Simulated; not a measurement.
Starting cell, IrO2 (rutile):

```
CELL_PARAMETERS angstrom
      4.52926     0.00000     0.00000
      0.00000     4.52926     0.00000
      0.00000     0.00000     3.17980
ATOMIC_POSITIONS crystal
  Ir 0.00000 0.00000 0.00000
  Ir 0.50000 0.50000 0.50000
  O  0.30843 0.30843 0.00000
  O  0.80843 0.19157 0.50000
  O  0.19157 0.80843 0.50000
  O  0.69157 0.69157 0.00000
```

In this cell atom 3 (O, nearest neighbour Ir at 1.976 Å; its periodic images, 3.2 Å or more away, move with it) is moved by s towards the nearest neighbour, unit vector (-0.707, -0.707, 0.000); all other atoms and the cell stay fixed.

All values below come from PBE (plane waves to 420 eV, PAW, scalar-relativistic). k mesh 8×8×12 (Γ-centred), Fermi-Dirac smearing 0.05 eV. The energy includes the smearing's −TS. With partly filled bands, energies and forces of such displacements shift with the k mesh and the smearing. IrO2 is run without spin polarisation and with no Hubbard U. IrO2 was relaxed with its symmetry unable to fall. Spin-orbit coupling is left out, though Ir is heavy. The zero of ΔE is the undisplaced structure. The last digit holds for this mesh only.

```csv
s (Å),ΔE (meV/cell)
-0.200,550.2
-0.160,353.4
-0.120,withheld
-0.080,89.3
-0.040,22.6
0.000,0.0
0.040,22.8
0.080,93.0
0.120,213.6
0.160,389.1
0.200,625.9
```

**Question.** Fit a polynomial form (powers 2, 3, 4) to the given rows and predict ΔE at s = -0.120.

**Answer.** Least squares on the 10 given rows: ΔE = (14120)·s² + (4642)·s³ + (14620)·s⁴, in meV/cell with s in Å; root-mean-square residual 0.72 meV/cell. At -0.120 the fit gives 198.3 meV/cell; the calculation gives 199.7 meV/cell, so the interpolation is off by -1.4 (-0.7 %). The quadratic term alone would give 203.3 meV/cell.

(For displaced atoms, the force is minus the slope of the energy, and its curvature is a force constant, which sets phonon frequencies.)
